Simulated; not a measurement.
C in space group P6_3/mmc (No. 194; C on 4e, C on 4f) under volume change, the unnamed program at the PBE level (PAW), shape and atoms relaxed at each volume.

```json
[
 {"V (Å³/atom)": "5.187", "E − E(relaxed) (meV/atom)": "72.3", "P (GPa)": "48.61", "gap on the k-mesh (eV)": "4.78"},
 {"V (Å³/atom)": "5.358", "E − E(relaxed) (meV/atom)": "30.6", "P (GPa)": "30.06", "gap on the k-mesh (eV)": "4.70"},
 {"V (Å³/atom)": "5.529", "E − E(relaxed) (meV/atom)": "7.3", "P (GPa)": "13.97", "gap on the k-mesh (eV)": "4.62"},
 {"V (Å³/atom)": "5.700", "E − E(relaxed) (meV/atom)": "0.0", "P (GPa)": "0.01", "gap on the k-mesh (eV)": "4.55"},
 {"V (Å³/atom)": "5.871", "E − E(relaxed) (meV/atom)": "6.6", "P (GPa)": "-12.12", "gap on the k-mesh (eV)": "4.48"},
 {"V (Å³/atom)": "6.042", "E − E(relaxed) (meV/atom)": "25.3", "P (GPa)": "-22.65", "gap on the k-mesh (eV)": "4.41"},
 {"V (Å³/atom)": "6.213", "E − E(relaxed) (meV/atom)": "54.5", "P (GPa)": "-31.78", "gap on the k-mesh (eV)": "4.35"}
]
```

### Question
What does a third-order Birch–Murnaghan fit give for V₀, B₀ and B′?

### Answer
V₀ = 5.70 Å³/atom, B₀ = 433 GPa, B′ = 3.7.

### Question
How does the gap respond to pressure near equilibrium?

### Answer
dE_g/d ln V ≈ -2.4 eV, so dE_g/dP = −(dE_g/d ln V)/B₀ ≈ 5.5 meV/GPa (for the gap sampled on this mesh).

The workflow started from a Materials Project entry (that database holds measured and hypothetical structures alike). It is the 4H polytype of diamond, with every atom bonded to four others, and neither graphite nor lonsdaleite (2H), which share this space group. The cell was relaxed with PBE under the symmetry of its start; whether a distortion lowers the energy is not shown.

Potentials: the later of the program's two PAW sets.
